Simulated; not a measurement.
Here is an unrelaxed guess for Mo2WSe6.

```cif
data_structure
_symmetry_space_group_name_H-M 'P-6m2'
_symmetry_Int_Tables_number 187
_cell_length_a 2.5298
_cell_length_b 2.5298
_cell_length_c 40.2081
_cell_angle_alpha 90.000
_cell_angle_beta 90.000
_cell_angle_gamma 120.000
_cell_volume 222.85
loop_
_atom_site_label
_atom_site_type_symbol
_atom_site_symmetry_multiplicity
_atom_site_Wyckoff_symbol
_atom_site_fract_x
_atom_site_fract_y
_atom_site_fract_z
_atom_site_occupancy
Mo1 Mo 2 g 0.00000 0.00000 0.66667 1
W1 W 1 a 0.00000 0.00000 0.00000 1
Se1 Se 2 h 0.33333 0.66667 0.69800 1
Se2 Se 2 h 0.33333 0.66667 0.03134 1
Se3 Se 2 h 0.33333 0.66667 0.36467 1
```

All numbers below come from an electronic-structure code, DFT PBE, scalar-relativistic, plane waves, PAW. Cutoff 420 eV; k points 6×6×1 on the computed 9-atom cell (Γ-centred); Gaussian smearing, width 0.10 eV; collinear spin from starting moments -1.0 -1.0 0.0 0.0 0.0 0.0 0.0 0.0 0.0 μB.

Energies over the elements count from the elements' standard structures at the same level, with no fitted energy shifts.

Task: What does a single point on this coarse mesh give?

Result: The pressure is 212.8 GPa (the mean over three directions, positive in compression), the largest force is 43.04 eV/Å, and the energy is +9.77 eV/atom against the elements. The shortest distance is 1.93 Å, so close that the PAW spheres overlap strongly and these values are rough.

Task: How much does it gain on relaxing, and where does it end?

Result: Relaxing gains about 10.4 eV/atom in 30 ionic steps and ends at −0.642 eV/atom on the finer mesh. The symmetry stays P-6m2 (No. 187). The volume per atom grows by 4.7 %, from 24.8 to 25.9 Å³. The shortest distance goes from 1.93 Å (Mo–Se and W–Se) to 2.54 Å (Mo–Se). The ratio c/a of the conventional cell changes by a factor of 0.46. Conventional cell: a = 3.320 Å, c = 24.445 Å. Mo is surrounded by 6 Se at 2.54 Å; W is surrounded by 6 Se at 2.55 Å; around Se on its first site lie 3 Mo at 2.54 Å; 2 more sites not described.

The last run used a 12×12×2 mesh (in the run's order of axes) for its 9-atom cell and Gaussian smearing of 0.02 eV. No dispersion correction is applied, so the spacing and binding between layers, chains or molecules are poorly described. These runs have no spin–orbit coupling, which can matter for W. The reference form of Se is held partly by dispersion forces, which this level lacks. The relaxation can't lower the symmetry of the start. Symmetry constrained the relaxation, so the result can be a saddle point.

Wall times with 9 atoms in the input, where recorded: PBE single point, 33 s; PBE cell relaxation (2 runs), 90 s to 7.7 min each. They ran on one thread of Intel Xeon 6975P-C (Granite Rapids). Launch command: `dft run input.yaml --threads 1 --pin off --max-ram 2560MiB --backend cpu --events-out ev --progress --plain --runs-dir out`. Each time covers all that its run computed. The hosts were shared, so the times are rough. The program was a development build.
